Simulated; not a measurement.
**How the vibrations of HgPd change with volume**

The calculation used DFT LDA, scalar-relativistic, plane waves, PAW. Cutoff 420 eV, 14×14×12 k-points (Γ-centred), Fermi-Dirac smearing of 0.15 eV. No spin polarisation. Phonons by linear response, acoustic sum rule imposed.

The cell, relaxed at this level:
```cif
data_structure
_symmetry_space_group_name_H-M 'P 1'
_symmetry_Int_Tables_number 1
_cell_length_a 2.9916
_cell_length_b 2.9916
_cell_length_c 3.6755
_cell_angle_alpha 90.000
_cell_angle_beta 90.000
_cell_angle_gamma 90.000
_cell_volume 32.89
loop_
_atom_site_label
_atom_site_type_symbol
_atom_site_fract_x
_atom_site_fract_y
_atom_site_fract_z
_atom_site_occupancy
Hg1 Hg 0.00000 0.00000 0.00000 1
Pd1 Pd 0.50000 0.50000 0.50000 1
```

In a metal, frequencies depend on the k mesh and the smearing, soft modes most. Spin–orbit coupling is left out, which can shift energies with elements as heavy as these.

Cells at 0.98 and 1.02 times the equilibrium volume were relaxed in shape and atoms as far as symmetry leaves them free; γ = −d ln ν / d ln V, modes matched by rank.

Task: Give the optical frequencies at Γ (cm⁻¹) at the three volumes and the mode Grüneisen parameters.

Result:
```tsv
0.98 V	V	1.02 V	γ	degeneracy
140	132	125	2.78	2
185	175	165	2.80	1
```

Task: What pressures hold the two strained cells, and what bulk modulus follows?

Result: 3.52 GPa at 0.98 V and -3.08 GPa at 1.02 V, so B = −dP/d ln V ≈ 165 GPa.

Cost: 6 runs of about 7.2 core-minutes in all, on Arm Neoverse V2 (shared hosts).